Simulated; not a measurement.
## Which starts lead to the lowest Cd₂S₅ cell?

All numbers below come from DFT PBE, scalar-relativistic, plane waves, PAW. Each cell gets a short relaxation within its symmetry: 420 eV, a coarse mesh through Γ, smearing of 0.2 eV, at most 16 steps to 0.08 eV/Å and 0.8 GPa. No spin polarisation. Energies are free energies per atom, good to about 0.1 eV/atom between metallic cells, end volumes are rough, and groups of ends are read at 0.1 Å.

The candidates are structure types from databases with the species swapped, cells proposed by chemical analogy and random cells on Wyckoff sites, with guessed sizes.

| # | made from | sites | V start (Å³/atom) |
| --- | --- | --- | --- |
| 1 | random sites (R3m) | Cd 3a, 3a; S 9b, 3a, 3a | 29.3 |
| 2 | random sites (P4/mmm) | Cd 2f; S 4j, 1c | 28.6 |
| 3 | random sites (I4/mmm) | Cd 4e; S 8g, 2a | 26.5 |
| 4 | random sites (P6/mmm) | Cd 2c; S 4h, 1a | 23.9 |
| 5 | proposed by analogy (C2) | Cd 4c; S 4c, 4c, 2a | 23.5 |
| 6 | Ga2Te5 cell (I4/m) | Cd 4d; S 8h, 2a | 25.9 |
| 7 | random sites (P6/mmm) | Cd 2c; S 3f, 2e | 24.0 |
| 8 | proposed by analogy (P1) | Cd 1a, 1a; S 1a, 1a, 1a, 1a, 1a | 25.2 |
| 9 | random sites (P6/mmm) | Cd 2d; S 2c, 2e, 1b | 24.7 |
| 10 | random sites (R-3m) | Cd 6c; S 3a, 9e, 3b | 25.4 |
| 11 | random sites (F-43m) | Cd 4b, 4a; S 16e, 4c | 28.2 |
| 12 | random sites (P4/mmm) | Cd 1d, 1b; S 4j, 1c | 26.0 |
| 13 | proposed by analogy (Pmmn) | Cd 4e; S 4e, 2a, 4e | 22.6 |
| 14 | proposed by analogy (C2) | Cd 4c; S 2b, 4c, 4c | 23.9 |
| 15 | random sites (P4mm) | Cd 1b, 1b; S 1a, 4f | 24.5 |
| 16 | random sites (P-6m2) | Cd 1b, 1d; S 1c, 3j, 1e | 27.1 |
| 17 | random sites (I4/mmm) | Cd 4d; S 4c, 4e, 2a | 24.7 |
| 18 | random sites (P4/mmm) | Cd 2g; S 4o, 1a | 28.8 |
| 19 | random sites (P6/mmm) | Cd 2c; S 3g, 1a, 1b | 24.8 |
| 20 | random sites (F-43m) | Cd 4a, 4d; S 16e, 4b | 26.1 |
| 21 | random sites (P6/mmm) | Cd 2c; S 1a, 3f, 1b | 27.9 |
| 22 | random sites (I4/mmm) | Cd 4d; S 8i, 2a | 28.9 |
| 23 | random sites (P6/mmm) | Cd 2e; S 2e, 3f | 27.6 |

**Question.** Rank the ends, and say which starts fall together.

**Answer.** The lowest end has space group P1 (No. 1) and 32.2 Å³/atom; only candidate 8 reaches it. The lowest start before relaxing, candidate 14, ends close behind. 2 other ends lie within 0.1 eV/atom of it, so the top isn't resolved yet.

```csv
#,E start (eV/atom),E end (eV/atom),end group,V end (Å³/atom),finished,same end as
8,0.40,0.00,P1,32.2,yes,-
5,0.26,0.01,C2,25.6,yes,-
14,0.25,0.09,C2,27.0,yes,-
13,2.23,0.22,Pmmn,26.1,stopped early,-
6,0.61,0.28,I4/m,22.6,yes,-
17,1.57,0.32,I4/mmm,20.7,stopped early,-
22,3.52,0.38,I4/mmm,35.5,yes,-
4,0.47,0.40,P6/mmm,28.1,yes,-
18,6.24,0.56,P4/mmm,36.3,yes,-
1,1.22,0.57,R3m,27.3,yes,-
16,1.27,0.58,P-6m2,26.6,yes,-
12,0.73,0.67,P4/mmm,30.6,yes,-
19,0.93,0.68,P6/mmm,19.1,yes,-
10,1.43,0.70,R-3m,24.0,yes,-
7,4.15,0.71,P6/mmm,38.5,yes,-
21,3.53,0.72,P6/mmm,36.4,yes,-
2,1.42,0.75,P4/mmm,25.8,yes,-
3,0.80,0.75,I4/mmm,30.6,yes,-
20,0.86,0.80,F-43m,26.0,yes,-
11,2.67,0.82,F-43m,42.2,yes,-
15,3.77,0.83,P4mm,33.4,stopped early,-
9,1.25,0.88,P6/mmm,21.5,yes,-
23,1.92,0.95,P6/mmm,32.6,yes,-
```

Energies count from the lowest end; groups are read at 0.1 Å. Cells stopped early, at the step cap or the time limit, are upper bounds. Ends are matched loosely, so a merged end can be a slightly distorted copy, and ends listed apart can be strained forms of one structure.

Weakly bound directions are ill-defined at this level, which has no dispersion term (P1), and this can change margins and order among such cells. The runs shown took about 29 CPU minutes on Intel(R) Xeon(R) Platinum 8375C CPU @ 2.90GHz (Ice Lake), a shared host. Some types were kept out of the candidates beforehand, so the set may lack a known form.
